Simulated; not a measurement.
Property card for SiRu

SiRu:
Space group Pm-3m (No. 221); a = 2.8929 Å, b = 2.8929 Å, c = 2.8929 Å, α = 90.00°, β = 90.00°, γ = 90.00°

| atom | site | symmetry | x | y | z |
|---|---|---|---|---|---|
| Si | 1b | m-3m | 0.5000 | 0.5000 | 0.5000 |
| Ru | 1a | m-3m | 0.0000 | 0.0000 | 0.0000 |

Space group Pm-3m (No. 221), CsCl type; conventional cell a = 2.893 Å, b = 2.893 Å, c = 2.893 Å, α = 90.00°, β = 90.00°, γ = 90.00°.

Method: the unnamed program at the LDA level (PAW). Structure relaxed to zero pressure with the same functional. Other levels are named where they apply.

Cell and energy:

```json
{
 "volume_per_atom": "12.10 Å³",
 "density": "8.86 g/cm³",
 "Formation energy from the elements (no fitted shifts)": "-0.71 eV/atom"
}
```

Electronic structure:

```json
{
 "electronic_character": "metallic (no gap)",
 "Density of states at the Fermi level": "0.10 states/eV per atom (mean over ±0.08 eV)"
}
```

Mechanics:

```json
{
  "Bulk modulus (Birch–Murnaghan fit)": "288 GPa",
  "Pressure derivative B′": "4.7"
}
```

The workflow started from a Materials Project entry (that database holds measured and hypothetical structures alike); the Crystallography Open Database copy checked does not list it. Whether it is the stable phase at ambient conditions was not checked. The LDA relaxation kept the symmetry of its start; its stability against distortions is not shown here. No spin polarisation was allowed. The references are the lowest solids computed at this level, not always the standard phases. Scalar-relativistic: spin–orbit coupling is off unless named, which matters more the heavier the elements.

Potentials: the later of the program's two PAW sets.
